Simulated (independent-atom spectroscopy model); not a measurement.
Ion backscattering of P₃Ir

Material: P₃Ir, density 7.278 g/cm³ (from a DFT-relaxed cell). Simulated ion backscattering from a thin film (Rutherford cross sections with L'Ecuyer screening, mean atomic weights, no energy loss or resonances); ideal resolution, and atoms about as light as the ion give no peak.

Conditions: 2 MeV ⁴He ions, scattering angle 150°.

```
energy (keV)  assignment  relative intensity  kinematic factor  cross section (b/sr)
        1231           P                11.2            0.6156                 0.325
        1850          Ir               100.0            0.9252                  8.68
```

Question: How do the shares of the listed intensity compare with the atomic fractions?

Answer: Ir: 89.9 % of the intensity, 25.0 % of the atoms; P: 10.1 % of the intensity, 75.0 % of the atoms. The Rutherford cross section grows roughly as Z².
